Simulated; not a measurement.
# How far is this In2SbSe3 from the hull?

Theory: DFT PBE, scalar-relativistic, plane waves, PAW. All cells share a 420 eV cutoff and Γ-centred k meshes spaced at most about 0.3 Å⁻¹ (about 0.25 or finer for metals, 2π included). No spin polarisation.

Energies over the elements count from the elements' standard structures at the same level, with no fitted energy shifts.

These are static total energies at zero pressure. These runs have no spin–orbit coupling, which can matter for Sb. In In2SbSe3 R-3m an odd number of electrons in the primitive cell allows no gap without spin; a larger cell or a magnetic state could open one. The reference form of Se is held partly by dispersion forces, which this level lacks.

The competitors are the elements and 12 reference phases of this chemical system (from databases or known types, among them In2Sb, In2Se3, In3Sb, In3Se, In5Sb3, In6Se7, InSb, InSb3), relaxed at the same level; some compounds that the Crystallography Open Database lists (In9Se14) aren't among them, so the margin is a lower bound.

The candidate was reached from: Sm2GeRh3 type (R-3m).

```
In Sb Se
1.0
     3.86751    2.23291    3.42042
    -3.86751    2.23291    3.42042
     0.00000   -4.46582    3.42042
In Sb Se
2 1 3
Cartesian
  0.0000 0.0000 8.7172
  0.0000 0.0000 1.5441
  0.0000 0.0000 5.1306
  1.9338 -1.1165 3.4204
  0.0000 2.2329 3.4204
  -1.9338 -1.1165 3.4204
```

Q: Into what would it decompose?

A: Its formation energy is -0.198 eV/atom. The lowest competing mixture at this composition is this:

```json
{"phase": "Sb", "space group": "-", "source": "element", "share of atoms": "0.1667", "ΔE_f (eV/atom)": "-0.0015"}
{"phase": "In2Se3", "space group": "P6_1 (No. 169)", "source": "Materials Project", "share of atoms": "0.8333", "ΔE_f (eV/atom)": "-0.531"}
```

The lowest database cell of Sb (-0.0015) lies slightly below the reference, hence the non-zero entry.

The mixture lies at -0.443 eV/atom, and the candidate lies at least 0.24 eV/atom above it. The candidate matches no cell in the subsets of the Crystallography Open Database and the Materials Project at hand. The margin is far too high for a likely synthesis.
